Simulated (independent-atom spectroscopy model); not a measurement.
Electron backscattering and penetration of Mn₃Fe₃Ge₂

Material: Mn₃Fe₃Ge₂, density 8.255 g/cm³ (from a DFT-relaxed cell). Monte Carlo simulation with 6000 electron tracks, free-atom Dirac elastic cross sections and the Joy-Luo stopping power; no straggling, secondaries or channelling.

Beam tilt 0° from the normal.

```csv
beam (keV),backscatter coefficient,mean exit energy / beam energy,depth holding 99 % of tracks (nm),median deposition depth (nm),radius holding 90 % of exits (nm)
5,0.30,0.68,120,37,64
7,0.29,0.68,200,63,110
20,0.30,0.68,1100,350,630
```

Run: 1.2 s of CPU time on 1 thread of Intel(R) Xeon(R) Processor @ 2.60GHz (shared host), peak memory 0.87 GiB.
